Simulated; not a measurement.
Here is the system:

BN:
Space group P6₃/mmc (No. 194); a = 2.4883 Å, b = 2.4883 Å, c = 6.4951 Å, α = 90.00°, β = 90.00°, γ = 120.00°

| atom | site | symmetry | x | y | z |
|---|---|---|---|---|---|
| B | 2d | -6m2 | 0.6667 | 0.3333 | 0.2500 |
| N | 2c | -6m2 | 0.3333 | 0.6667 | 0.2500 |

This is the LDA-relaxed structure.

Problem. All from the unnamed program at the LDA level (PAW), unless another level is named. Estimate the Born charges (a third of the trace).

Solution. B +2.07, N -2.07 e.

Problem. And the static dielectric constant ε0 (ions relaxed, cell fixed)?

Solution. 6.66 (xx = yy), 3.38 (zz).

Problem. Predict the electronic dielectric constant ε∞ (DFPT).

Solution. 4.89 (xx = yy), 2.85 (zz).

Space group P6_3/mmc. The cell was relaxed with LDA under the symmetry of its start; phonons on a q-mesh show no instability. A crystal of weakly bound layers computed without a dispersion correction: the cell and the soft elastic constants depend strongly on that.

Potentials: the earlier of the program's two PAW sets. The files were generated under PBE; for other functionals the program regenerates the frozen cores, and for LDA and PBEsol the local potential too.
